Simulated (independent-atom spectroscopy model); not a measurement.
Angle-resolved photoemission from 2.7 nm AlAs on InP

Calculated: angle-resolved photoelectron peak ratio of a uniform film on a substrate, with effective attenuation lengths from TPP-2M inelastic mean free paths (nominal band gaps) corrected for elastic scattering by the single-scattering albedo, Dirac-Hartree-Slater cross sections, magic-angle geometry in the dipole approximation. Angles are from the surface normal. Film AlAs (3.33 g/cm³) on InP (4.81 g/cm³), photon energy 9251.7 eV, peaks As 2s (film) and In 2p3/2 (substrate).

Attenuation lengths: 12.4 nm for the film peak in the film, 9.21 nm for the substrate peak in the film and 8.48 nm in the substrate.

The ratio is R = R∞·[1 − exp(−d/(L_f cos θ))]/exp(−d/(L_s cos θ)), with L_f and L_s the first two lengths and R∞ = 0.3459 the ratio of the bulk signals, which holds the third.

```tsv
emission angle (°)	film/substrate ratio
0	0.0909
10	0.0926
20	0.0979
30	0.108
40	0.126
45	0.139
50	0.157
55	0.182
```
